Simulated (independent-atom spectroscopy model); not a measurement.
# Ion backscattering of TlAgTe₂

Material: TlAgTe₂, density 8.058 g/cm³ (from a cell in the Crystallography Open Database). Simulated ion backscattering from a thin film (Rutherford cross sections with L'Ecuyer screening, mean atomic weights, no energy loss or resonances); ideal resolution, and atoms about as light as the ion give no peak.

Conditions: 1.5 MeV ⁴He ions, scattering angle 160°.

| energy (keV) | assignment | relative intensity | kinematic factor | cross section (b/sr) |
| --- | --- | --- | --- | --- |
| 1299 | Ag | 34.0 | 0.8659 | 5.33 |
| 1328 | Te | 83.2 | 0.8854 | 6.52 |
| 1390 | Tl | 100.0 | 0.9268 | 15.7 |
